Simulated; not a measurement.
An input:

Input:
```yaml
crystal:
  lattice:
    - [4.4728283294, 0.0, 0.0]
    - [-2.2364141647, 3.8735829601, 0.0]
    - [0.0, 0.0, 14.9692644874]
  atoms:
    - { symbol: Ag, position: [0.0, 0.0, 0.3229544014] }
    - { symbol: Ag, position: [0.0, 0.0, 0.8229544014] }
    - { symbol: Ag, position: [0.6666666667, 0.3333333333, 0.4271201682] }
    - { symbol: Ag, position: [0.3333333333, 0.6666666667, 0.9271201682] }
    - { symbol: I, position: [0.0, 0.0, 0.0144889758] }
    - { symbol: I, position: [0.0, 0.0, 0.5144889758] }
    - { symbol: I, position: [0.6666666667, 0.3333333333, 0.2354364546] }
    - { symbol: I, position: [0.3333333333, 0.6666666667, 0.7354364546] }
kpoints:
  mp_grid: { grid: [6, 6, 2] }
  band_path:
    path:
      - [[0.0, 0.0, 0.0], [0.5, 0.0, 0.0], [0.3333333333, 0.3333333333, 0.0], [0.0, 0.0, 0.0], [0.0, 0.0, 0.5], [0.5, 0.0, 0.5], [0.3333333333, 0.3333333333, 0.5], [0.0, 0.0, 0.5]]  # Γ-M-K-Γ-A-L-H-A
      - [[0.5, 0.0, 0.5], [0.5, 0.0, 0.0]]  # L-M
      - [[0.3333333333, 0.3333333333, 0.5], [0.3333333333, 0.3333333333, 0.0]]  # H-K
      - [VBM, CBM]
    npoints: 8
hamiltonian:
  xc: r2scan
  dispersion: d4
  pseudopotentials: { kind: paw }
magnetization: { noncollinear: true, spin_orbit: true }
scf:
  n_extra_bands: 16
  convergence: { dr2_threshold: 0.0000000001 }
  occupations: { method: gaussian, width: 0.01 }
checkpoint: { write: soc.run }
output: { eigenvalues: true }
```

Problem. How many symmetry operations and irreducible k-points will the run report?

Solution. 12 operations, 14 of 72 k-points.

Problem. With a cutoff of 500 eV, how many plane waves at Γ?

Solution. 6589.

It took around 40 core-minutes (rough) on shared server cores.

Space group P6_3mc. The workflow started from a Materials Project entry (that database holds measured and hypothetical structures alike). Its sites differ from those of the usual phase in this space group: another stacking or structure type. The cell was relaxed with r²SCAN+D4 under the symmetry of its start; whether a distortion lowers the energy is not shown. The run is not spin-polarised.

Potentials: the later of the program's two PAW sets.

The program is a plane-wave DFT code.
